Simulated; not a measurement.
hypothetical Ru (diamond)

```
CELL_PARAMETERS angstrom
      0.00000     2.72728     2.72728
      2.72728     0.00000     2.72728
      2.72728     2.72728     0.00000
ATOMIC_POSITIONS crystal
  Ru 0.75000 0.75000 0.75000
  Ru 0.50000 0.50000 0.50000
```

Two coordinates are scanned: the volume, and the ratio of the stretch along z (the conventional c axis) to the stretch across it. Atoms keep their fractional coordinates.

Method: PBE (plane waves to 420 eV, PAW, scalar-relativistic). k mesh 15×15×15 (Γ-centred), Fermi-Dirac smearing 0.05 eV. Stress and pressure are positive under compression. With partly filled bands, the response to shear is sensitive to the k mesh, so small differences along c/a are uncertain. Ru is run without spin polarisation. Ru was placed on the diamond prototype; in this space group it isn't among the measured cells at hand, so it is a hypothetical phase, unless it forms under other conditions; the measured ambient cells at hand have space group No. 194. Ru was relaxed with its symmetry unable to fall.

At one point of the scan the stress tensor (GPa) is:

```
    3.1      0.0      0.0
    0.0      3.1      0.0
    0.0      0.0      3.6
```

Problem. Which point is it?
A) V/V₀ = 0.980, (c/a)/(c/a)₀ = 0.960
B) V/V₀ = 0.960, (c/a)/(c/a)₀ = 1.040
C) V/V₀ = 0.980, (c/a)/(c/a)₀ = 1.040
D) V/V₀ = 0.960, (c/a)/(c/a)₀ = 1.080

Solution. A, V/V₀ = 0.980, (c/a)/(c/a)₀ = 0.960

(Under strain, the slope of the energy per volume gives the stress and its curvature an elastic modulus.)
